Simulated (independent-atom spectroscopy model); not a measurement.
**Electron mean free paths of Cs₅Hg₁₉**

Material: Cs₅Hg₁₉, density 9.144 g/cm³ (from a DFT-relaxed cell). Computed with TPP-2M (inelastic) and free-atom Dirac partial waves (elastic, transport); the effective attenuation length for overlayers is L = λ(1 − 0.738 ω) with albedo ω = λ/(λ + λ_tr). The TPP-2M gap parameter is set to 0, which shortens the paths if the solid is an insulator. Both formulas are extrapolated above 2 keV.

TPP-2M valence count per formula unit: 233; free-electron plasmon energy 19.9 eV.

```csv
energy (eV),inelastic λ (nm),elastic (nm),transport (nm),albedo,attenuation length (nm)
110,0.509,0.387,1.69,0.231,0.422
200,0.644,0.483,2.78,0.188,0.555
700,1.42,1.02,3.84,0.269,1.13
1400,2.37,1.42,6.79,0.259,1.92
2000,3.13,1.69,9.83,0.241,2.57
5000,6.56,2.69,30.5,0.177,5.70
8000,9.70,3.49,58.6,0.142,8.68
9440,11.1,3.83,73.6,0.131,10.1
```
